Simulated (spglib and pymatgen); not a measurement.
Space group Pnma (No. 62); a = 6.8624 Å, b = 3.7682 Å, c = 5.2234 Å, α = β = γ = 90.00°

| atom | site | symmetry | x | y | z |
|---|---|---|---|---|---|
| Hf | 4c | .m. | 0.1751 | 0.2500 | 0.1256 |
| Si | 4c | .m. | 0.0431 | 0.2500 | 0.6391 |

### Question
Generate every atomic position in the conventional cell.

### Answer
8 atoms, in fractional coordinates:

```tsv
atom	x	y	z
Hf	0.1751	0.2500	0.1256
Hf	0.3249	0.7500	0.6256
Hf	0.6751	0.2500	0.3744
Hf	0.8249	0.7500	0.8744
Si	0.0431	0.2500	0.6391
Si	0.4569	0.7500	0.1391
Si	0.5431	0.2500	0.8609
Si	0.9569	0.7500	0.3609
```

Coordinates from mp-1042 of the Materials Project (computed, not measured). Worked out with spglib and pymatgen to 0.01 Å.
